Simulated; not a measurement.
## Single run: ThOs₂

input.yaml:

```yaml
crystal:
  lattice:
    - [0.0, 3.854489, 3.854489]
    - [3.854489, 0.0, 3.854489]
    - [3.854489, 3.854489, 0.0]
  atoms:
    - { symbol: Os, position: [0.625, 0.625, 0.625] }
    - { symbol: Os, position: [0.125, 0.625, 0.625] }
    - { symbol: Os, position: [0.625, 0.625, 0.125] }
    - { symbol: Os, position: [0.625, 0.125, 0.625] }
    - { symbol: Th, position: [0.0, 0.0, 0.0] }
    - { symbol: Th, position: [0.25, 0.25, 0.25] }
  symmetry: { tolerance: 0.0003 }
kpoints:
  mp_grid: { grid: [4, 4, 4], shift: [0.5, 0.5, 0.5] }
magnetization:
  spin_polarized: false
scf:
  occupations: { method: gaussian, width: 0.0225 }
hamiltonian:
  pseudopotentials: { kind: paw }
  xc: r2scan
basis:
  ecutwfc: "51.4 Ry"
  xc_grid: 3
output:
  forces: true
  stress: true
  eigenvalues: true
```

Run with:

```bash
dft run input.yaml --threads 1 --pin off --max-ram 2560MiB --backend cpu --events-out ev --progress --plain --runs-dir out
```

Origin of the cell: a database entry, scaled a little.

Output (shortened):

```
SCF iter   1: F=—  HF=-72081.067356 eV  Δρ=1.90e-2  dr2=1.09e0  dr2_τ=1.41e-1
SCF iter   2: F=—  HF=-72081.125733 eV  Δρ=5.44e-3  dr2=5.95e-2  dr2_τ=3.66e-2  defer=37
SCF iter   3: F=—  HF=-72081.132566 eV  Δρ=2.85e-3  dr2=1.37e-2  dr2_τ=8.29e-4  defer=27
SCF iter   4: F=—  HF=-72081.133193 eV  Δρ=1.93e-3  dr2=9.49e-3  dr2_τ=1.48e-3  defer=27
SCF iter   5: F=—  HF=-72081.132366 eV  Δρ=6.86e-4  dr2=8.50e-4  dr2_τ=1.28e-4  defer=27
SCF iter   6: F=—  HF=-72081.132353 eV  Δρ=2.09e-4  dr2=1.12e-4  dr2_τ=9.59e-6  defer=27
SCF iter   7: F=—  HF=-72081.132364 eV  Δρ=4.58e-5  dr2=3.12e-6  dr2_τ=5.53e-7  defer=27
SCF iter   8: F=—  HF=-72081.132165 eV  Δρ=2.04e-5  dr2=1.09e-6  dr2_τ=3.04e-8  defer=27
SCF iter   9: F=-72081.132164 eV  HF=-72081.132165 eV  Δρ=5.97e-6  dr2=9.86e-8  dr2_τ=3.05e-9
SCF 1 converged in 9 iterations: F = -72081.132164 eV  dr2 = 9.86e-8
SCF converged after 9 iterations
Free energy (F): -72081.132164 eV
Harris-Foulkes:  -72081.132165 eV  (|F-HF|=7.19e-8)
Internal energy: -72081.131107 eV  (E = F + TS)
E sigma→0 (E₀):  -72081.131636 eV
Entropy (-TS):   -0.001057 eV (-0.176 meV/atom)
Fermi energy:    21.231343 eV
--- Per-component energies (eV) ---
  E_band       = -452.410767
  E_kinetic    = 2707.712227
  E_local      = -5308.432700  (includes V_loc(G=0)·N_el)
  E_nonlocal   = 310.916344
  E_hartree    = 2172.703694
  E_xc         = -1757.932773
  E_vxc        = -1649.310325  (∫ρ·V_xc dr)
  E_paw        = -60307.322669  (= ΣΔE_a)
  E_vpaw       = -952.781145  (= ΣTr[D̂ρ^β])
  E_aug_tail   = -0.000208  (compensation charges beyond the density's cutoff)
  E_vtau       = 94.055869  (kinetic-family band-sum trace: ∫τ·v_τ [+ j·A + Jᵃ·Aᵃ] dr)
  E_ewald      = -9897.530570
  E_core_change = -1.244453  (= ΣΔE_core)
  E_smearing   = -0.001057  (= −TS)
  Σ components = -72081.132164   (vs F -72081.132164, Δ=0.00e0)
--- Forces (eV/Å), atoms counted from 1 ---
  atom   1  Os     0.000000    -0.000000    -0.000000
  atom   2  Os     0.000000     0.000000     0.000000
  atom   3  Os     0.000000     0.000000    -0.000000
  atom   4  Os     0.000000     0.000000    -0.000000
  atom   5  Th    -0.003298    -0.003298    -0.003298
  atom   6  Th     0.003298     0.003298     0.003298
  max |Σ_I F_I| component: 4.77e-18 eV/Å
--- Stress (GPa, compression-positive) ---
       -1.318897       0.233879       0.233879
        0.233879      -1.318897       0.233879
        0.233879       0.233879      -1.318897
  P = ⅓ Tr σ = -1.3189 GPa (-13.189 kbar)
```

Caveats: no moments, though an odd count or open d shells may carry them; no spin-orbit coupling, though heavy elements are present; the k mesh is coarse if the cell is a metal; the k mesh keeps only part of the crystal's symmetry.

It ran for 14 s on 1 thread of Arm Neoverse V2, with other jobs on the host, peak memory 0.69 GiB, from the program's own first density.
